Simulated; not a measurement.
The following input was run with an electronic-structure code.

```yaml
crystal:
  lattice:
    - [3.23969506, 0.04065208, -0.12256538]
    - [0.04065208, 2.9855875, -0.04058796]
    - [-0.12256538, -0.04058796, 3.10911468]
  atoms:
    - { symbol: Sc, position: [0.5, 0.5, 0.5] }
    - { symbol: Ir, position: [0.0, 0.0, 0.0] }
basis:
  ecutwfc: 420
kpoints:
  mp_grid: { grid: [12, 12, 12] }
hamiltonian:
  xc: pbe
scf:
  occupations: { method: gaussian, width: 0.1 }
output:
  forces: true
  stress: true
  eigenvalues: true
  populations: true
```

It can be run as
```bash
dft run input.yaml --threads 1 --pin off --backend cpu --events-out ev --progress --plain --runs-dir out  # memory cap (--max-ram) not shown
```

Level of theory: DFT PBE, scalar-relativistic, plane waves, PAW.

Abridged output:

```
Pseudopotentials: kind: paw
Pseudopotential: Sc, paw, valence charge 11, recommended cutoff 420 eV (normal)
Pseudopotential: Ir, paw, valence charge 17, recommended cutoff 420 eV (normal)
Functional definition: PBE
Crystal: 2 atoms, lattice volume = 30.018 Å³
Basis set: ecut = 420 eV, 587 PW (Γ), exchange–correlation on 48×40×48 points (8 copies of the dense FFT grid, shifted against one another)
Bands: 18, of which v1, the nominal top of the filled ones, is band 14 counted from 1 (13 counted from 0)
Symmetry: 2 space group operations
Space group: P-1 (ITA 2), of the structure as read, at distance tolerance 3.1e-5 Å
k-points: 868 of 1728
Initial density: superposition of atomic densities (neutral atoms: chi_scale 0, normalization atom), corrected by the library's trained network
Initial wavefunctions: pseudopotential atomic-orbital guess
Functional: x = pbe(κ = 0.804, μ = 0.21951497), c = pbe(β = 0.06672455)
SCF iter   1: F=—  HF=-14072.795291 eV  |F-HF|=—  |Δ(HF+E_count)|=         —  Δρ=7.71e-3  dr2=2.94e-2  ethr=1.77e-3  ⟨swp⟩=3.8  Hψ=62365  notcnv=0
SCF iter   2: F=—  HF=-14072.793751 eV  |F-HF|=—  |Δ(HF+E_count)|=   1.54e-3  Δρ=5.44e-3  dr2=1.60e-2  ethr=1.05e-4  ⟨swp⟩=1.0  Hψ=22568  notcnv=0
SCF iter   3: F=—  HF=-14072.791351 eV  |F-HF|=—  |Δ(HF+E_count)|=   2.40e-3  Δρ=8.08e-4  dr2=2.11e-4  ethr=5.72e-5  ⟨swp⟩=2.0  Hψ=17443  notcnv=0
SCF iter   4: F=—  HF=-14072.791317 eV  |F-HF|=—  |Δ(HF+E_count)|=   3.41e-5  Δρ=2.46e-4  dr2=1.06e-5  ethr=7.52e-7  ⟨swp⟩=2.6  Hψ=24659  notcnv=0
SCF iter   5: F=—  HF=-14072.791317 eV  |F-HF|=—  |Δ(HF+E_count)|=   3.53e-7  Δρ=2.57e-5  dr2=1.19e-7  ethr=3.77e-8  ⟨swp⟩=2.1  Hψ=23199  notcnv=0
SCF iter   6: F=-14072.791317 eV  HF=-14072.791317 eV  |F-HF|=7.80e-10  |Δ(HF+E_count)|=   3.13e-9  Δρ=3.98e-6  dr2=1.57e-9  ethr=3.57e-10  ⟨swp⟩=4.2  Hψ=50098  notcnv=0
SCF 1 converged in 6 iterations: F = -14072.791317 eV  dr2 = 1.57e-9
SCF converged after 6 iterations
Free energy (F): -14072.791317 eV
Harris-Foulkes:  -14072.791317 eV  (|F-HF|=7.80e-10)
Internal energy: -14072.788757 eV  (E = F + TS)
E sigma→0 (E₀):  -14072.790037 eV
Entropy (-TS):   -0.002559 eV (-1.280 meV/atom)
Fermi energy:    20.059611 eV
--- Per-component energies (eV) ---
  E_band       = -217.850746
  E_kinetic    = 893.487619
  E_local      = -1876.380996  (includes V_loc(G=0)·N_el)
  E_nonlocal   = 156.712808
  E_hartree    = 695.972251
  E_xc         = -376.093836
  E_vxc        = -434.358789  (∫ρ·V_xc dr)
  E_paw        = -10179.825558  (= ΣΔE_a)
  E_vpaw       = -349.255834  (= ΣTr[D̂ρ^β])
  E_aug_tail   = 0.000079  (compensation charges beyond the density's cutoff)
  E_ewald      = -3386.661123
  E_smearing   = -0.002559  (= −TS)
--- Forces (eV/Å), atoms counted from 1 ---
  atom   1  Sc     0.00000000     0.00000000     0.00000000
  atom   2  Ir     0.00000000     0.00000000     0.00000000
--- Stress (GPa, compression-positive) ---
       24.308800      -2.363340       9.569243
       -2.363340      31.879236       2.185440
        9.569244       2.185440      20.759258
  P = ⅓ Tr σ = 25.6491 GPa (256.491 kbar)
--- Band table (eV; the first three rows and the last of 868) ---
  k-point 0: bands = ["-71.9151", "-28.8674", "-28.7868", "-28.7612", "-28.7403", "-7.3029", "-7.2468", "-7.2138", "11.8482", "14.6291", "14.6458", "17.7564", "17.9851", "18.8089", "22.3290", "23.1072", "24.5774", "25.1566"]
  k-point 1: bands = ["-71.9149", "-28.9134", "-28.7929", "-28.7614", "-28.6899", "-7.3125", "-7.2670", "-7.2137", "12.0024", "14.6986", "14.7526", "17.7377", "18.0131", "18.7760", "22.2602", "23.0552", "24.3604", "24.6952"]
  k-point 2: bands = ["-71.9143", "-28.9925", "-28.7943", "-28.7602", "-28.6156", "-7.3756", "-7.2857", "-7.2122", "12.4451", "14.8810", "15.0755", "17.6851", "18.0847", "18.7050", "21.9619", "22.9824", "23.6464", "24.0264"]
  k-point 867: bands = ["-71.9047", "-28.9369", "-28.9264", "-28.8370", "-28.5820", "-7.7136", "-7.5832", "-7.4926", "15.9744", "16.3863", "16.4960", "18.5612", "19.1231", "19.2429", "19.8535", "20.3662", "24.8276", "25.2137"]
--- Löwdin populations: 2 sites ---
  site symbol q [e]
     0     Sc     10.8379
     1     Ir     16.9415
  spilling = 0.007878 (of n_electrons = 28.000000)
```

The run converged.

Spin–orbit coupling is left out, which can shift energies with elements as heavy as these.

Cost: the PBE single point behind this (2 atoms in its input) took 18 s on one thread (processor not recorded). The program was a development build.
